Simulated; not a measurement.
SrAl2Pb2:
```xyz
5
Lattice="-2.1810 2.1810 7.2660 2.1810 -2.1810 7.2660 2.1810 2.1810 -7.2660" Properties=species:S:1:pos:R:3 pbc="T T T"
Pb     0.0000     0.0000     5.5194
Pb     0.0000     0.0000     9.0126
Sr     0.0000     0.0000     0.0000
Al     0.0000     2.1810     3.6330
Al     2.1810     0.0000     3.6330
```

Relaxed with PBEsol. Special points in fractions of this cell's reciprocal vectors: Γ (0.000, 0.000, 0.000); X (0.000, 0.000, 0.500); P (0.250, 0.250, 0.250); N (0.000, 0.500, 0.000); M (0.500, 0.500, -0.500); S (0.273, 0.727, -0.273); S0 (-0.273, 0.273, 0.273); R (-0.045, 0.045, 0.500); G (0.500, 0.500, -0.045).

Task: List the band energies nearest the Fermi level at these points for PBEsol in a plane-wave PAW code.

Result: In eV from the Fermi level; about four levels below and three above (degenerate sets whole), none deeper than 8.9 eV; points with the same levels are listed once.

```csv
k,below,above
Γ,-6.09 -2.01 -2.01 -0.96,0.11 0.11 0.44
X,-3.72 -2.93 -2.87 -2.19,0.04 0.38 0.69
P,-3.69 -2.90 -2.90 -2.30,0.53 0.53 0.57
N,-2.35 -2.11 -0.94 -0.28,0.99 1.07 1.20
M,-2.03 -2.03 -1.09 -0.02,0.12 0.12 1.04
S,-1.21 -1.08 -0.19 -0.03,0.90 1.35 1.82
R,-3.75 -2.92 -2.83 -2.18,0.14 0.39 0.72
```

Space group I4/mmm. The workflow started from an entry of the Crystallography Open Database (COD). Whether it is the stable phase at ambient conditions was not checked. Symmetry was held in the PBEsol relaxation; its stability against distortions is not shown here. The volume grew by 24 % from the filed cell in the relaxation, far more than PBEsol's usual error, so this is best read as a hypothetical cell and not as the measured crystal. Spin–orbit coupling is left out wherever it is not named.

Potentials: the later of the program's two PAW sets.
